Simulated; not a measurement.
LaOF:
```yaml
crystal:
  lattice:
    - [4.09486, 0.00000, 0.00000]
    - [0.00000, 4.09486, 0.00000]
    - [0.00000, 0.00000, 5.86327]
  atoms:
    - { symbol: La, position: [0.50000, 0.00000, 0.71418] }
    - { symbol: La, position: [0.00000, 0.50000, 0.28582] }
    - { symbol: O, position: [0.00000, 0.00000, 0.50000] }
    - { symbol: O, position: [0.50000, 0.50000, 0.50000] }
    - { symbol: F, position: [0.50000, 0.50000, 0.00000] }
    - { symbol: F, position: [0.00000, 0.00000, 0.00000] }
```

Relaxed with PBE. Special points in fractions of this cell's reciprocal vectors: Γ (0.000, 0.000, 0.000); X (0.000, 0.500, 0.000); M (0.500, 0.500, 0.000); Z (0.000, 0.000, 0.500); R (0.000, 0.500, 0.500); A (0.500, 0.500, 0.500).

List the band energies nearest the valence-band maximum at these points for PBE in a plane-wave PAW code.

In eV from the valence-band maximum; about four levels below and three above (degenerate sets whole), none deeper than 8.9 eV; points with the same levels are listed once.

```csv
k,below,above
Γ,-1.37 -1.12 -0.34 -0.34,4.87 4.97 4.98
X,-1.24 -1.24 -0.43 -0.43,4.84 4.84 5.25 5.25
M,-0.53 -0.53 -0.32 -0.32,4.76 4.76 5.02 5.02
Z,-1.44 -1.44 -0.21 -0.21,4.95 5.00 5.22
R,-1.08 -1.08 -0.59 -0.59,4.86 4.86 5.20 5.20
A,-0.54 -0.54 -0.35 -0.35,4.59 4.59 5.11 5.11
```

Space group P4/nmm. The workflow started from a Materials Project entry (that database holds measured and hypothetical structures alike); the Crystallography Open Database copy checked does not list it. COD files the formula under space group No. 166, so this cell is another polymorph or a model. Its standing as an ambient phase is unchecked. The cell was relaxed with PBE under the symmetry of its start; whether a distortion lowers the energy is not shown. Scalar-relativistic: spin–orbit coupling is off unless named, which matters more the heavier the elements.

Potentials: the later of the program's two PAW sets.
